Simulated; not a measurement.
# Putting H into YPt$_{3}$

These are results of DFT PBE, scalar-relativistic, plane waves, PAW, not measurements.

Cutoff 420 eV; k points 10×10×10 on the computed 4-atom cell (Γ-centred); Gaussian smearing, width 0.10 eV; no spin polarisation for the host; each changed cell takes a mesh and smearing chosen by its own gap and starts from the host's moments or customary ones, or runs without spin. Cells and atoms are relaxed to the nearest stationary point that keeps the symmetry of their start (forces under 0.02 to 0.04 eV/Å, stress under 0.1 to 0.2 GPa); energies are at zero smearing, without zero-point or thermal terms.

Relaxed host (gap on the mesh 0 eV):

```xyz
4
Lattice="4.1222 0.0000 0.0000 0.0000 4.1222 0.0000 0.0000 0.0000 4.1222" Properties=species:S:1:pos:R:3 pbc="T T T"
Y     0.0000    0.0000    0.0000
Pt    0.0000    2.0611    2.0611
Pt    2.0611    0.0000    2.0611
Pt    2.0611    2.0611    0.0000
```

Cases: (1) 1 H in a 1×1×1 repeat of the cell, at (0.500 0.500 0.500) in fractions of that repeat, 2.06 Å from the nearest atom of the relaxed host; (2) 1 H in a 2×1×1 repeat of the cell, at (0.250 0.500 0.500) in fractions of that repeat, 2.06 Å from the nearest atom of the relaxed host; (3) 1 H in a 2×1×1 repeat of the cell, at (0.250 0.963 0.963) in fractions of that repeat, 1.91 Å from the nearest atom of the relaxed host.

Give the energy per H taken from half an H2 molecule (negative: uptake is favourable), the swelling and the final surroundings.

```tsv
case	formula	energy per H (eV)	ΔV (%)	principal strains (%)	nearest host atoms of the first H
1	YHPt3	0.33	+4.2	+1.4 +1.4 +1.4	6 (Pt) from 2.09 Å
2	Y2HPt6	0.17	+2.1	+0.8 +0.7 +0.7	6 (Pt) from 2.07 Å
3	Y2HPt6	0.20	+3.2	+1.8 +1.4 0.0	2 (Pt) from 1.70 Å
```

Each ion keeps what symmetry its start has, so a lower place off a symmetric site can be missed, above all for H.

Relaxed structure of case 2, the lowest per ion:

```xyz
9
Lattice="8.3069 0.0000 0.0000 0.0000 4.1493 0.0000 0.0000 0.0000 4.1493" Properties=species:S:1:pos:R:3 pbc="T T T"
Y     4.1884    0.0000    0.0000
Y    -0.0350    0.0000    0.0000
Pt   -0.0368    2.0746    2.0746
Pt    4.1903    2.0746    2.0746
Pt    2.0767    0.0000    2.0746
Pt    6.2302    0.0000    2.0746
Pt    2.0767    2.0746    0.0000
Pt    6.2302    2.0746    0.0000
H     2.0767    2.0746    2.0746
```

Spin-orbit coupling is left out.

Cost: 4 runs of about 11 core-minutes in all, on Arm Neoverse V1 (shared hosts).